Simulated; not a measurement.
CsCo₂As₂:
```
CsCo2As2
1.0
   -1.88883     1.88883     7.52312
    1.88883    -1.88883     7.52312
    1.88883     1.88883    -7.52312
Cs Co As
1 2 2
Direct
  0.00000   0.00000   0.00000
  0.75000   0.25000   0.50000
  0.25000   0.75000   0.50000
  0.33594   0.33594   0.00000
  0.66406   0.66406   0.00000
```

Relaxed with r²SCAN. Special points in fractions of this cell's reciprocal vectors: Γ (0.000, 0.000, 0.000); X (0.000, 0.000, 0.500); P (0.250, 0.250, 0.250); N (0.000, 0.500, 0.000); M (0.500, 0.500, -0.500); S (0.266, 0.734, -0.266); S0 (-0.266, 0.266, 0.266); R (-0.032, 0.032, 0.500); G (0.500, 0.500, -0.032).

Task: List the band energies nearest the Fermi level at these points for the unnamed program at the r²SCAN level (PAW).

Result: In eV from the Fermi level; about four levels below and three above (degenerate sets whole), none deeper than 8.9 eV; points with the same levels are listed once.

```
k                    below           above
-  -----------------------  --------------
Γ  -1.05 -0.43 -0.43 -0.19  1.52 2.16 2.79
X  -1.35 -1.16 -1.16 -1.09  0.14 0.26 2.68
P  -1.23 -1.23 -1.16 -1.16  0.21 0.21 2.75
N  -1.86 -1.83 -1.48 -1.40  0.68 1.00 1.76
M  -0.37 -0.37 -0.19 -0.15  2.27 2.51 2.51
S  -1.84 -1.82 -1.45 -1.44  0.79 1.00 1.65
R  -1.39 -1.16 -1.10 -1.06  0.17 0.26 2.74
```

Space group I4/mmm. The workflow started from a Materials Project entry (that database holds measured and hypothetical structures alike); the Crystallography Open Database copy checked does not list it. Whether it is the stable phase at ambient conditions was not checked. Symmetry was held in the r²SCAN relaxation; its stability against distortions is not shown here. No spin polarisation was allowed. Spin–orbit coupling is left out wherever it is not named.

Potentials: the later of the program's two PAW sets.
